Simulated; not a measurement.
CHCl3 on a (100) slab of Al (Fm-3m (No. 225)), 4 planes, outer planes Al (top) and Al (bottom), 1 a cell of 31.7 Å², relaxed and still whole (its atoms last):

```
CELL_PARAMETERS angstrom
5.63242 0.00000 0.00000
0.00000 5.63242 0.00000
0.00000 0.00000 26.72169
ATOMIC_POSITIONS crystal
Al 0.25000 0.25000 0.29938
Al 0.25000 0.75000 0.29938
Al 0.75000 0.25000 0.29938
Al 0.75000 0.75000 0.29938
Al 0.50000 0.50000 0.37390
Al 0.50000 0.00000 0.37390
Al 0.00000 0.50000 0.37390
Al 0.00000 0.00000 0.37390
Al 0.75029 0.75001 0.44601
Al 0.75088 0.25097 0.44604
Al 0.25042 0.75035 0.44591
Al 0.25000 0.25037 0.44600
Al 0.00082 0.00095 0.52312
Al 0.00030 0.50002 0.52261
Al 0.49923 0.99956 0.52285
Al 0.50111 0.50115 0.52310
Cl 0.46806 0.31897 0.65625
C 0.77878 0.26979 0.65406
Cl 0.92314 0.41355 0.70460
Cl 0.84585 0.96152 0.65361
H 0.84530 0.34529 0.61877
```

These are results of DFT PBE+D3(BJ), scalar-relativistic, plane waves, PAW, not measurements. Cutoff 420 eV; k points 4×4×1 on the computed 21-atom cell (Γ-centred); Gaussian smearing, width 0.10 eV; no spin polarisation. A dipole correction removes the field between periodic images along c.

It binds with 0.42 eV a molecule against the clean slab and the free molecule (no zero-point or thermal terms); its shortest contact is H–Al 2.85 Å. Take first-order desorption with no barrier to adsorption, no reaction on the face and an assumed prefactor of 10^13 s⁻¹.

(1) How long does a molecule stay at 300 K?

(2) Where does its peak lie in a desorption experiment heated at 1 K/s?

(3) Is this physisorption or chemisorption?

Spin polarisation was left out, and a magnetic state may lie lower.

Answers

(1) τ = ν⁻¹·exp(E/k_BT) with k_BT = 0.0259 eV: E/k_BT = 16.2, so τ ≈ 1×10^-6 s. At about one hit a site a second (10⁻⁶ mbar) the coverage is near τ × 1 s⁻¹, so a layer needs roughly 9×10^-1 mbar.

(2) The peak obeys E/(k_B·T_p²) = (ν/β)·exp(−E/k_BT_p). Solving gives T_p ≈ 155 K (E/k_BT_p = 31.5). An error of 0.1 eV in E moves it by about 37 K, and larger molecules have larger prefactors, which lowers it.

(3) The contact of 2.85 Å is 1.88 times the sum of covalent radii, and deformation and lateral interaction add up to -0.09 eV; about 0.01 e cross the plane between them. This is physisorption.

Wall-clock times, where recorded: PBE+D3(BJ) cell relaxation, 2.6 s on 2 threads; PBE+D3(BJ) single point (3 runs, 5 to 21 atoms), 8.3 to 25 s each on 2 threads; PBE+D3(BJ) relaxation (5 runs, 5 to 21 atoms), 14 s to 20 min each on 2 to 4 threads. They ran on various Arm Neoverse and Intel Xeon processors. Launch command of the longest: `dft run input.yaml --threads 2 --pin off --max-ram 5120MiB --backend cpu --events-out ev --progress --plain --runs-dir out`. The times give a sense of scale, and aren't a controlled comparison. The hosts were shared, and the program was a development build.
